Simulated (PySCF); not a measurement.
A molecule has these computed properties:

```
Quantity                                                                                       Result
-------------------------------------------------------------------------------------------  --------
highest occupied level (r2SCAN/def2-TZVP, PySCF; gas phase, geometry ωB97X-D3(BJ)/def2-SVP)  -5.27 eV
highest occupied level (M06-2X/def2-TZVP, PySCF; gas phase, geometry PBE0-D3(BJ)/def2-SVP)   -7.37 eV
orbital gap (r2SCAN/def2-TZVP, PySCF; gas phase, geometry ωB97X-D3(BJ)/def2-SVP)              4.69 eV
orbital gap (M06-2X/def2-TZVP, PySCF; gas phase, geometry PBE0-D3(BJ)/def2-SVP)               8.20 eV
highest occupied level (PBE/def2-TZVP, PySCF; gas phase, geometry PBE0-D3(BJ)/def2-SVP)      -5.03 eV
orbital gap (PBE/def2-TZVP, PySCF; gas phase, geometry PBE0-D3(BJ)/def2-SVP)                  4.16 eV
```

Task: To which candidate do these values belong?
(A) C2H7MgNSe (SMILES C[N](C)[Mg][SeH])
(B) C3H5BFNO (SMILES CB(F)/C=N/C=O)
(C) C3H9NSe (SMILES CC(C)[Se]N)
(D) C3H5Cl (SMILES C=C(C)Cl)

Result: C, C3H9NSe (SMILES CC(C)[Se]N). The others differ: C2H7MgNSe (SMILES C[N](C)[Mg][SeH]) has orbital gap 2.41 eV (PBE/def2-TZVP, PySCF; gas phase, geometry PBE-D3(BJ)/def2-SVP) and orbital gap 2.98 eV (r2SCAN/def2-TZVP, PySCF; gas phase, geometry PBE-D3(BJ)/def2-SVP); C3H5BFNO (SMILES CB(F)/C=N/C=O) has orbital gap 2.44 eV (PBE/def2-TZVP, PySCF; gas phase, geometry B3LYP-D3(BJ)/def2-SVP) and highest occupied level -6.08 eV (PBE/def2-TZVP, PySCF; gas phase, geometry B3LYP-D3(BJ)/def2-SVP); C3H5Cl (SMILES C=C(C)Cl) has highest occupied level -6.13 eV (PBE/def2-TZVP, PySCF; gas phase, geometry PBE-D3(BJ)/def2-SVP) and orbital gap 4.99 eV (PBE/def2-TZVP, PySCF; gas phase, geometry PBE-D3(BJ)/def2-SVP).
